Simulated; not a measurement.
BeS:
```xyz
2
Lattice="0.0000 2.3172 2.3172 2.3172 0.0000 2.3172 2.3172 2.3172 0.0000" Properties=species:S:1:pos:R:3 pbc="T T T"
S      0.0000     0.0000     0.0000
Be     2.3172     2.3172     2.3172
```

This is the r²SCAN-relaxed structure.

Question: All from DFT-r²SCAN with PAW potentials, unless another level is named. Predict the Bader charges.

Answer: S -1.69, Be +1.69 e.

Space group Fm-3m (rock salt). The start of the workflow was typed in or built on a structure type; neither database checked (COD, Materials Project) lists it. COD files the formula under space group No. 216, so this cell is another polymorph or a model. Its standing as an ambient phase is unchecked. The r²SCAN relaxation kept the symmetry of its start; whether a distortion lowers the energy is not shown.

Potentials: the later of the program's two PAW sets.
